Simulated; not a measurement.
A short materials screen. The current through a thin insulator falls as exp(−2kd), with k the slowest decay constant of states in the gap.

The yardstick is monoclinic HfO2. The Fermi level is put at mid-gap. Of the planes computed for each crystal, the one with the slowest decay is listed. Wanted: the thickness for 6 decades of attenuation, and how many decades a 1.5 nm film gains over the reference.

Methods, by column: plane, in the cell as filed, gap, decay constant k, slowest state: r²SCAN, complex band structure, on cells taken as filed or relaxed beforehand.

Whether these are the forms stable at ambient conditions was not checked: Cs2SrV4O12 (P4/mmm, tP19); K3ScV2O8 (P-3m1, hP14); NaCdVO4 (Cmcm, oS28); CsVO3 (Pbcm, oP20). Run without spin polarisation: Cs2SrV4O12 (P4/mmm, tP19), K3ScV2O8 (P-3m1, hP14), NaCdVO4 (Cmcm, oS28), CsVO3 (Pbcm, oP20). Cells under pressure at the level used (negative: too large): Cs2SrV4O12 (P4/mmm, tP19) −6 GPa, K3ScV2O8 (P-3m1, hP14) −6 GPa, NaCdVO4 (Cmcm, oS28) −7 GPa, monoclinic HfO2 4 GPa. Spin–orbit coupling is left out unless named; it moves the gap of monoclinic HfO2 by under 0.05 eV; no shift is given for Cs2SrV4O12 (P4/mmm, tP19), NaCdVO4 (Cmcm, oS28), CsVO3 (Pbcm, oP20).

Working rules: decades per nm = 2k × 10 Å/ln 10 = 8.686 k; thickness = 6/(decades per nm); extra decades of a 1.5 nm film = 1.5 × (row − reference).

| crystal | plane, in the cell as filed | gap on the mesh (eV) | k at mid-gap (1/Å) | planes computed | slowest state | decades per nm | thickness (nm) | decades beyond the reference |
|---|---|---|---|---|---|---|---|---|
| Cs2SrV4O12 (P4/mmm, tP19) | (100) | 2.78 | 0.451 | 1 | off Γ | 3.917 | 1.53 | 1.1 |
| K3ScV2O8 (P-3m1, hP14) | (100) | 3.27 | 0.412 | 1 | at Γ | 1.968 | 3.05 | −1.8 |
| NaCdVO4 (Cmcm, oS28) | (110) | 2.99 | 0.512 | 3 | off Γ | 4.447 | 1.35 | 1.9 |
| CsVO3 (Pbcm, oP20) | (010) | 3.38 | 0.565 | 1 | off Γ | 4.908 | 1.22 | 2.6 |
| monoclinic HfO2, reference | (100) | 4.64 | 0.364 | 3 | at Γ | 3.162 | 1.90 | 0.0 |

Q: Check the column «decades per nm» against the rules: one row is wrong, and what depends on it inherits the slip. Find and correct it.

A: The row of K3ScV2O8 (P-3m1, hP14) shows 1.968. From its own inputs, decades per nm: 8.686 × 0.412 = 3.579. Carried on: thickness: 6/3.579 = 1.68 nm; decades beyond the reference: 1.5 × (3.579 − 3.162) = 0.6. The other rows agree with the rules.

With the correction: In order of decades per nm, highest first: CsVO3 (Pbcm, oP20) (4.908 ± 0.29), NaCdVO4 (Cmcm, oS28) (4.447 ± 0.27), Cs2SrV4O12 (P4/mmm, tP19) (3.917 ± 0.24), K3ScV2O8 (P-3m1, hP14) (3.579 ± 0.21), monoclinic HfO2 (3.162 ± 0.19). The ± follows from allowances picked for this note (decay constant k 6 %), carried to first order and added in quadrature; ≈ joins neighbours closer than their two ± added in quadrature. At the edge of that rule, so that a last digit could turn the call: K3ScV2O8 (P-3m1, hP14) and Cs2SrV4O12 (P4/mmm, tP19). 4 of the 4 others clearly beat the reference on this figure.

The gaps are the functional's own, as a rule smaller than measured ones, and k shrinks with them; planes not computed could decay more slowly; interface matching and symmetry filtering by the electrodes are not included. Where several phases of a formula are at hand, those over 0.1 eV/atom above the lowest were not drawn (by r²SCAN where it compared them, else by the largest value; a layered or molecular lowest phase counts only with a dispersion term); other phases could lie lower still. Crystals of Pb, Bi, Tl or Hg, those whose gap spin–orbit coupling moves by over 0.3 eV, and those of Te, I or Sb with no such test at hand were not drawn. Rows were sampled with a lean to familiar crystals, related or not, whatever their agreement with measurement; tables with many equal figures were not kept. Limits of the draw: gap over 1 eV, no layered crystals, primitive or conventional cells alone; no unfamiliar magnets, and cubic perovskites only if shown or known to be stable. As a rule kept out of such tables: 4f compounds, open-shell compounds run without a Hubbard term, cells found unstable in the tests at hand, cells close to a higher symmetry, and runs set to a pressure or over 12 % in volume from the crystal's fullest run.
